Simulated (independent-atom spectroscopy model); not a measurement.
**X-ray reflectivity of MgO / MoS₂ / Ag / SiC**

Calculated: specular X-ray reflectivity by Parratt recursion with Névot-Croce roughness and Henke factors; no beam divergence or background; θ is the grazing angle of incidence, not 2θ. Photon energy 8047.8 eV; layers from the top.

```tsv
layer	density (g/cm³)	thickness (nm)	roughness of its top (nm)
MgO	3.54	5.41	0.94
MoS₂	4.84	2.62	0.87
Ag	10.47	42.7	0.25
SiC	3.21	substrate	0.61
```

| θ (°) | log₁₀ R |
| --- | --- |
| 0.07 | 0.00 |
| 0.09 | 0.00 |
| 0.11 | -0.01 |
| 0.13 | -0.01 |
| 0.15 | -0.01 |
| 0.17 | -0.01 |
| 0.19 | -0.01 |
| 0.21 | -0.02 |
| 0.23 | -0.02 |
| 0.25 | -0.02 |
| 0.27 | -0.03 |
| 0.29 | -0.04 |
| 0.31 | -0.05 |
| 0.33 | -0.07 |
| 0.35 | -0.10 |
| 0.37 | -0.14 |
| 0.39 | -0.21 |
| 0.41 | -0.32 |
| 0.43 | -0.51 |
| 0.45 | -0.81 |
| 0.47 | -1.06 |
| 0.49 | -1.31 |
| 0.51 | -1.24 |
| 0.53 | -1.52 |
| 0.55 | -1.55 |
| 0.57 | -1.41 |
| 0.59 | -1.70 |
| 0.61 | -1.89 |
| 0.63 | -1.64 |
| 0.65 | -1.76 |
| 0.67 | -2.25 |
| 0.69 | -2.14 |
| 0.71 | -1.95 |
| 0.73 | -2.21 |
| 0.75 | -2.94 |
| 0.77 | -2.65 |
| 0.79 | -2.41 |
| 0.81 | -2.63 |
| 0.83 | -3.46 |
| 0.85 | -3.83 |

The reflectivity stays below one half from 0.41° on. Away from its ends the grid shows 5 minima deeper than 0.02 in log₁₀ R, and log₁₀ R is -3.8 at 0.85°.
